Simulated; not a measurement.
# PaMnGe in the BaPtSb-type structure

Level of theory: DFT, PBEsol, scalar-relativistic, collinear spin; plane waves to 420 eV with PAW datasets, Γ-centred 8×8×10 mesh, 0.05 eV Gaussian smearing. The datasets are the program's generated set soft_2.

```xyz
3
Lattice="4.2572 0.0000 0.0000 -2.1286 3.6868 0.0000 0.0000 0.0000 3.3930" Properties=species:S:1:pos:R:3 pbc="T T T"
Pa    0.0000    0.0000    0.0000
Mn    2.1286    1.2289    1.6965
Ge    0.0000    2.4579    1.6965
```

The structure was built from a prototype; whether the compound forms in it isn't claimed.

Magnetic state: ferromagnetic, site spin moments Pa -0.30; Mn 1.80 μB.

Problem. Which orbitals carry the states at the Fermi level, and how many states are there?

Solution. Within 0.1 eV of it: Mn 3d 40 %, Pa 5f 34 %, Pa 6d 16 % (shares among the projected shells). The density of states at the Fermi level is about 4.8 states/eV per cell, averaged over 0.3 eV.

Density of states (tetrahedra, averaged over 0.4 eV; states/eV per cell of 3 atoms; energy in eV from the Fermi level; projections on Löwdin-orthogonalised atomic orbitals, summed over sites):

```
    E  total  Pa 5f down  Pa 5f up  Mn 3d up  Mn 3d down  Ge 4p  Pa 6d up  Pa 6d down
-4.85    0.1         0.0       0.0       0.0         0.0    0.0       0.0         0.0
-4.45    1.5         0.0       0.0       0.1         0.0    0.5       0.2         0.2
-4.05    2.5         0.0       0.0       0.2         0.1    0.9       0.4         0.4
-3.65    1.3         0.0       0.0       0.2         0.1    0.4       0.2         0.2
-3.25    1.7         0.0       0.0       0.3         0.1    0.6       0.2         0.3
-2.85    2.4         0.1       0.1       0.5         0.2    0.8       0.3         0.3
-2.45    2.9         0.1       0.1       0.8         0.2    0.7       0.4         0.3
-2.05    2.8         0.1       0.1       0.9         0.3    0.5       0.2         0.4
-1.65    3.8         0.1       0.2       2.3         0.2    0.3       0.3         0.2
-1.25    4.0         0.1       0.2       2.0         0.4    0.3       0.3         0.4
-0.85    4.1         0.4       0.3       1.2         0.9    0.4       0.3         0.5
-0.45    4.9         0.8       0.4       0.9         1.3    0.5       0.3         0.5
-0.05    4.6         1.2       0.3       0.3         1.6    0.3       0.2         0.5
 0.35    3.2         0.9       0.4       0.2         0.9    0.2       0.2         0.2
 0.75    3.4         1.4       0.7       0.1         0.5    0.2       0.2         0.1
 1.15    7.6         2.2       3.6       0.5         0.4    0.2       0.4         0.1
 1.55   12.4         4.7       5.0       0.5         1.3    0.2       0.3         0.3
 1.95   10.8         3.7       3.9       0.3         1.4    0.4       0.5         0.5
 2.35    3.0         0.6       0.8       0.1         0.5    0.2       0.3         0.4
 2.75    1.7         0.2       0.3       0.1         0.3    0.2       0.3         0.3
 3.15    1.4         0.2       0.1       0.1         0.2    0.2       0.3         0.3
 3.55    1.3         0.1       0.1       0.1         0.1    0.1       0.5         0.2
 3.95    2.2         0.1       0.1       0.1         0.3    0.2       0.6         0.7
```

These numbers lack spin–orbit coupling. The run wasn't fully tested for a lower electronic state. Site moments are of spin, integrated over atomic spheres.

Cost: a run of the calculation behind this (3 atoms in its input, 2 SCF iterations) took 21 s (wall time) on 4 threads of Intel Xeon Platinum 8259CL (Skylake/Cascade Lake), with a peak memory of 0.74 GiB. Command: `dft run input.yaml --threads 4 --pin off --max-ram 4096MiB --backend cpu --events-out ev --progress --plain --runs-dir out`. The host was shared, and the program was a development build.
